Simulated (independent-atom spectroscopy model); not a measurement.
**CeSi₂Pt: photoelectron survey**

Material: CeSi₂Pt, density 8.557 g/cm³ (from a cell in the Crystallography Open Database). Simulated without chemical shifts from Dirac-Slater cross sections, dipole angular factors and TPP-2M paths; analyser transmission is flat. The TPP-2M gap parameter is set to 0, which shortens the paths if the solid is an insulator. At this photon energy non-dipole terms are ignored and TPP-2M is extrapolated. Listed are full shells bound by more than 14 eV, with kinetic energy above 150 eV and area above 1 % of the strongest (a doublet is listed only if both partners pass the cuts on binding and kinetic energy, and then whole if its stronger partner passes 1 %); Auger lines and the 2s levels of N, O and F are left out, and shallow levels are bands in real solids.

Conditions: photon energy 5414.7 eV, 54.7° between source and analyser.

```
binding energy (eV)  assignment  relative intensity
               17.0    Ce 5p3/2                 1.6
               19.8    Ce 5p1/2                0.90
               37.8       Ce 5s                 1.1
               51.7    Pt 5p3/2                 4.7
               65.3    Pt 5p1/2                 2.6
               71.2    Pt 4f7/2                 4.2
               74.5    Pt 4f5/2                 3.4
              101.7       Pt 5s                 2.5
              109.0       Ce 4d                 8.7
              149.7       Si 2s                 3.7
              206.5    Ce 4p3/2                10.1
              223.2    Ce 4p1/2                 5.6
              291.0       Ce 4s                 5.7
              314.6    Pt 4d5/2                25.6
              331.6    Pt 4d3/2                19.0
              519.4    Pt 4p3/2                26.4
              609.1    Pt 4p1/2                13.9
              725.4       Pt 4s                11.1
              883.8    Ce 3d5/2                24.7
              902.4    Ce 3d3/2                17.8
             1187.0    Ce 3p3/2                40.7
             1274.0    Ce 3p1/2                22.1
             1436.0       Ce 3s                19.1
             1839.0       Si 1s                43.9
             2122.0    Pt 3d5/2               100.0
             2202.0    Pt 3d3/2                72.4
             2645.0    Pt 3p3/2                70.7
             3027.0    Pt 3p1/2                31.4
             3296.0       Pt 3s                19.9
```

Question: How do the shares of the listed intensity compare with the atomic fractions?

Answer: Pt: 66.5 % of the intensity, 25.0 % of the atoms; Ce: 25.8 % of the intensity, 25.0 % of the atoms; Si: 7.8 % of the intensity, 50.0 % of the atoms. Subshell cross sections and mean free paths differ from peak to peak.
